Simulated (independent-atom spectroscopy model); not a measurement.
X-ray reflectivity of NiO / SiO₂

Calculated: specular X-ray reflectivity by Parratt recursion with Névot-Croce roughness and Henke factors; no beam divergence or background; θ is the grazing angle of incidence, not 2θ. Photon energy 8047.8 eV; layers from the top.

| layer | density (g/cm³) | thickness (nm) | roughness of its top (nm) |
| --- | --- | --- | --- |
| NiO | 6.45 | 3.23 | 0.3 |
| SiO₂ | 2.2 | substrate | 0.74 |

(θ (°), log₁₀ R): (0.100, -0.01), (0.150, -0.01), (0.200, -0.02), (0.250, -0.46), (0.300, -0.73), (0.350, -0.94), (0.400, -1.11), (0.450, -1.27), (0.500, -1.42), (0.550, -1.56), (0.600, -1.70), (0.650, -1.84), (0.700, -1.98), (0.750, -2.13), (0.800, -2.27), (0.850, -2.42), (0.900, -2.57), (0.950, -2.73), (1.000, -2.89), (1.050, -3.06), (1.100, -3.23), (1.150, -3.39), (1.200, -3.56), (1.250, -3.71), (1.300, -3.84), (1.350, -3.94), (1.400, -4.01), (1.450, -4.06), (1.500, -4.09), (1.550, -4.12), (1.600, -4.14), (1.650, -4.16), (1.700, -4.19), (1.750, -4.22), (1.800, -4.26), (1.850, -4.31), (1.900, -4.36), (1.950, -4.41), (2.000, -4.47), (2.050, -4.53)

The reflectivity stays below one half from 0.25° on. Away from its ends the grid shows no minima deeper than 0.02 in log₁₀ R, and log₁₀ R is -4.5 at 2.05°.
